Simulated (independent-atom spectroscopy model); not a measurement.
Simulated ion backscattering from a thin film (Rutherford cross sections with L'Ecuyer screening, mean atomic weights, no energy loss or resonances); ideal resolution, and atoms about as light as the ion give no peak. Conditions: 3 MeV ⁷Li ions, scattering angle 170°.

Problem. Which composition gives this spectrum?

```tsv
energy (keV)	relative intensity
1043	33.2
1932	92.3
2473	100.0
```

In this model the signal per atom, relative to the largest, is 0.0415 for the peak at 1043, 0.231 for the peak at 1932, 1.00 for the peak at 2473.

A. NdAl₂Cu₉
B. NdAlCu₄
C. NdAlCu
D. NdAl₈Cu₄

Solution. D. Assignments: 1043 Al, 1932 Cu, 2473 Nd. Intensity over signal per atom gives Al 33.2/0.0415 ≈ 800, Cu 92.3/0.231 ≈ 400, Nd 100.0/1.00 ≈ 100, in the ratio 8 : 4 : 1.
